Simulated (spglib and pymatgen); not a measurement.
## SrIF: one structure

A powder of SrIF is tetragonal.

Simulated powder pattern, Cu Kα, λ = 1.54184 Å (kinematic, ideal powder, no thermal factors, no anomalous dispersion; the 18 strongest lines at most, above 1 %, up to 2θ = 90°):

| 2θ (°) | I/Imax (%) |
|---|---|
| 19.78 | 10 |
| 23.04 | 8.3 |
| 28.83 | 100 |
| 29.54 | 50 |
| 35.80 | 22 |
| 42.27 | 27 |
| 45.65 | 22 |
| 50.65 | 11 |
| 51.98 | 38 |
| 61.32 | 8.6 |
| 63.96 | 16 |
| 69.15 | 8.0 |
| 69.52 | 8.8 |
| 70.17 | 6.5 |
| 73.08 | 4.8 |
| 77.92 | 6.7 |
| 83.45 | 4.8 |
| 84.49 | 9.5 |

Assign Miller indices and find the cell.

Centring P, a = 4.276 Å, b = 4.276 Å, c = 8.979 Å, α = 90.00°, β = 90.00°, γ = 90.00°. Lines: 19.78° (002), 23.04° (101), 28.83° (102), 29.54° (110), 35.80° (112), 42.27° (200), 45.65° (104), 50.65° (114), 51.98° (212), 61.32° (220), 63.96° (214), 69.15° (302), 69.52° (310), 70.17° (116), 73.08° (312), 77.92° (206), 83.45° (314), 84.49° (322). The structure behind the pattern has space group P4/nmm, origin choice 1 (No. 129); the lines alone need not fix it.

The structure is the DFT-relaxed one (GGA, GGA+U or r2SCAN) of Materials Project entry mp-23046. (spglib and pymatgen; tolerance 0.01 Å.)
